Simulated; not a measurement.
SnPd₃:
```
CELL_PARAMETERS angstrom
      4.03938     0.00000     0.00000
      0.00000     4.03938     0.00000
      0.00000     0.00000     4.03938
ATOMIC_POSITIONS crystal
  Pd 0.00000 0.50000 0.50000
  Pd 0.50000 0.00000 0.50000
  Sn 0.00000 0.00000 0.00000
  Pd 0.50000 0.50000 0.00000
```

Relaxed with PBE. Special points in fractions of this cell's reciprocal vectors: Γ (0.000, 0.000, 0.000); X (0.000, 0.500, 0.000); M (0.500, 0.500, 0.000); R (0.500, 0.500, 0.500).

**Question.** List the band energies nearest the Fermi level at these points for PBE in a plane-wave PAW code.

**Answer.** In eV from the Fermi level; about four levels below and three above (degenerate sets whole), none deeper than 8.9 eV; points with the same levels are listed once.

```tsv
k	below	above
Γ	-0.08 -0.08 -0.08 -0.03 -0.03 -0.03	3.81 7.23 7.23
X	-1.69 -1.60 -0.88 -0.03	3.90 3.98 3.98
M	-1.61 -1.36 -1.13 -0.98	0.90 0.90 5.96
R	-1.61 -1.61 -0.36 -0.36 -0.36	0.74 0.79 4.66 4.66 4.66
```

Space group Pm-3m (Cu3Au type). The workflow started from an entry of the Crystallography Open Database (COD), which files this formula under 2 space groups. Whether it is the stable phase at ambient conditions was not checked. The PBE relaxation kept the symmetry of its start; its stability against distortions is not shown here. No spin polarisation was allowed. Spin–orbit coupling is left out wherever it is not named.

Potentials: the later of the program's two PAW sets.
